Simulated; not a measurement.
CaScHO₂ in space group P4/mmm (No. 123; Ca on 1d, Sc on 1a, O on 2f, H on 1b) at seven volumes, plane-wave PAW r²SCAN, shape and atoms relaxed at each. One row is withheld.

```tsv
V (Å³/atom)	P (GPa)	gap on the k-mesh (eV)
11.178	13.18	2.49
11.547	8.10	2.59
11.915	3.75	2.66
12.284	0.01	2.73
12.652	-3.20	2.78
13.021	?	?
13.389	-8.34	2.86
```

Question: Fit the shown pressures and predict the withheld one.

Answer: Third-order Birch–Murnaghan: P = (3/2)B₀(x^(7/2) − x^(5/2))[1 + (3/4)(B′ − 4)(x − 1)] with x = (V₀/V)^(2/3). Least squares on the six rows gives V₀ = 12.285 Å³/atom, B₀ = 115.3 GPa, B′ = 4.04. At V = 13.021, x = 0.9620 and P = -5.97 GPa. The run itself gave -5.96 GPa.

Question: Do the same for the gap.

Answer: A parabola in y = ln(V/V₀) gives E_g = 2.73 + (2.0)y + (-5)y² eV; at y = 0.0582 that is 2.83 eV. The run gave 2.83 eV.

The start of the workflow was typed in or built on a structure type; neither database checked (COD, Materials Project) lists it. Whether it is the stable phase at ambient conditions was not checked. The r²SCAN relaxation kept the symmetry of its start; its stability against distortions is not shown here. No spin polarisation was allowed.

Potentials: the earlier of the program's two PAW sets. The files were generated under PBE; for other functionals the program regenerates the frozen cores, and for LDA and PBEsol the local potential too.
